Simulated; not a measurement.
# GaNi3N, first-principles data

GaNi$_{3}$N:
```xyz
5
Lattice="3.7303 0.0000 0.0000 0.0000 3.7303 0.0000 0.0000 0.0000 3.7303" Properties=species:S:1:pos:R:3 pbc="T T T"
Ga     0.0000     0.0000     0.0000
N      1.8652     1.8652     1.8652
Ni     0.0000     1.8652     1.8652
Ni     1.8652     1.8652     0.0000
Ni     1.8652     0.0000     1.8652
```

Space group Pm-3m (No. 221), anti-perovskite; conventional cell a = 3.730 Å, b = 3.730 Å, c = 3.730 Å, α = 90.00°, β = 90.00°, γ = 90.00°.

Method: PBEsol in a plane-wave PAW code. Structure relaxed to zero pressure with the same functional. Other levels are named where they apply.

**Cell and energy**

- Volume per atom: 10.38 Å³
- Density: 8.31 g/cm³
- Formation energy from the elements (no fitted shifts): -208 meV/atom

**Electronic structure**

Electronic character: metallic (no gap)
Density of states at the Fermi level: 0.34 states/eV per atom (mean over ±0.08 eV)
Gap with spin–orbit coupling: none (metallic)

**Magnetism**

- Magnetic order = non-magnetic (starting moments vanished)

**Mechanics**

* **Bulk modulus (Birch–Murnaghan fit)**: 221 GPa
* **Pressure derivative B′**: 4.7
* **Elastic constants (relaxed ions, GPa)**: C11 = 367, C12 = 147, C44 = 50.9
* **Mechanical stability**: stable (all eigenvalues of C positive)
* **Hill bulk and shear moduli**: 220 and 69.8 GPa
* **Young's modulus**: 189 GPa
* **Poisson's ratio**: 0.36
* **Debye temperature from the elastic constants**: 445 K

**Phonons**

* **Highest zone-centre frequency**: 613 cm⁻¹
* **Zone-centre stability**: unstable, softest mode 35i cm⁻¹

A made-up cell: these elements were put on the sites of a structure type; neither database checked (COD, Materials Project) lists it. Whether it is the stable phase at ambient conditions was not checked. Symmetry was held in the PBEsol relaxation; phonons show weakly imaginary modes. The workflow began spin-polarised and lost its moments. As this level gives no gap, shear constants depend on the k-mesh and smearing (Fermi–Dirac, 0.1 eV here). As this level gives no gap, phonon frequencies hold no LO–TO term and depend on the k-mesh and smearing (Fermi–Dirac, 0.1 eV here). The references are the lowest solids computed at this level, not always the standard phases (solids in place of the gases). Scalar-relativistic: spin–orbit coupling is off unless named, which matters more the heavier the elements.

Potentials: the earlier of the program's two PAW sets. The files were generated under PBE; for other functionals the program regenerates the frozen cores, and for LDA and PBEsol the local potential too.
